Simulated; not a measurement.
SrHfO3:
Space group I4/mcm (No. 140); a = 5.7143 Å, b = 5.7143 Å, c = 8.2712 Å, α = 90.00°, β = 90.00°, γ = 90.00°

```csv
atom,site,symmetry,x,y,z
Sr,4b,-42m,0.0000,0.5000,0.2500
Hf,4c,4/m..,0.0000,0.0000,0.0000
O,8h,m.2m,0.3074,0.1926,0.0000
O,4a,422,0.0000,0.0000,0.2500
```
(The calculation used a cell of 10 atoms; values per cell refer to that cell.)

Relaxed with PBEsol.

Problem. Give the optical modes at the zone centre with their infrared activity from DFPT, plane-wave PAW PBEsol.

Solution. Transverse frequencies, without the LO–TO term; a row sums one degenerate level.

```tsv
ω (cm⁻¹)	degeneracy	IR ((D/Å)²/amu)	activity	symmetry
79i	2	0.00	IR-inactive	Eg
98	2	29.19	IR	Eu
130	2	0.00	IR-inactive	Eg
137	1	0.00	IR-inactive	B2g
145	1	4.14	IR	A2u
176	2	42.40	IR	Eu
203	2	0.25	IR	Eu
216	1	54.53	IR	A2u
226	1	0.00	IR-inactive	A1u
250	1	0.00	IR-inactive	B1u
260	2	36.14	IR	Eu
260	1	0.00	IR-inactive	A1g
381	2	0.00	IR-inactive	Eg
407	1	0.00	IR-inactive	B2g
528	2	66.81	IR	Eu
559	1	36.39	IR	A2u
594	1	0.00	IR-inactive	B1g
602	1	0.00	IR-inactive	A2g
817	1	0.00	IR-inactive	A2g
```

Problem. How high does the top mode go among those that the LO–TO term moves?

Solution. 698 cm⁻¹ for q along x, 698 cm⁻¹ for q along y, 727 cm⁻¹ for q along z.

The first step of the workflow began from a Materials Project structure, measured or hypothetical; the Crystallography Open Database copy checked does not list it. COD files the formula under space group No. 62, 63, 221. Whether it is the stable phase at ambient conditions was not checked. The cell was relaxed with PBEsol under the symmetry of its start. At this level the phase is dynamically unstable (imaginary phonons). No spin polarisation was allowed. Spin–orbit coupling is left out wherever it is not named.

Potentials: the later of the program's two PAW sets.
